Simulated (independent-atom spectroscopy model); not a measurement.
**X-ray reflectivity of Bi₂Se₃ / Sc / ZnSe / Si**

Model calculation of the specular X-ray reflectivity by Parratt recursion with Névot-Croce roughness and Henke factors; no beam divergence or background; θ is the grazing angle of incidence, not 2θ. Photon energy 8047.8 eV; layers from the top.

```
 layer  density (g/cm³)  thickness (nm)  roughness of its top (nm)
Bi₂Se₃             6.13            2.16                       0.27
    Sc             2.89            26.8                       0.34
  ZnSe              4.8            15.9                       0.42
    Si             2.33       substrate                       0.96
```

(θ (°), log₁₀ R): (0.070, -0.02), (0.090, -0.03), (0.110, -0.03), (0.130, -0.04), (0.150, -0.05), (0.170, -0.06), (0.190, -0.08), (0.210, -0.11), (0.230, -0.17), (0.250, -0.40), (0.270, -0.93), (0.290, -0.41), (0.310, -0.84), (0.330, -1.99), (0.350, -0.97), (0.370, -1.10), (0.390, -1.52), (0.410, -1.53), (0.430, -1.58), (0.450, -2.03), (0.470, -1.99), (0.490, -1.58), (0.510, -1.53), (0.530, -1.77), (0.550, -2.29), (0.570, -2.30), (0.590, -2.04), (0.610, -2.04), (0.630, -2.16), (0.650, -2.17), (0.670, -2.12), (0.690, -2.20), (0.710, -2.50), (0.730, -2.73), (0.750, -2.46), (0.770, -2.26), (0.790, -2.28), (0.810, -2.47), (0.830, -2.70), (0.850, -2.75)

The reflectivity stays below one half from 0.25° on. Away from its ends the grid shows 6 minima deeper than 0.02 in log₁₀ R, and log₁₀ R is -2.7 at 0.85°.
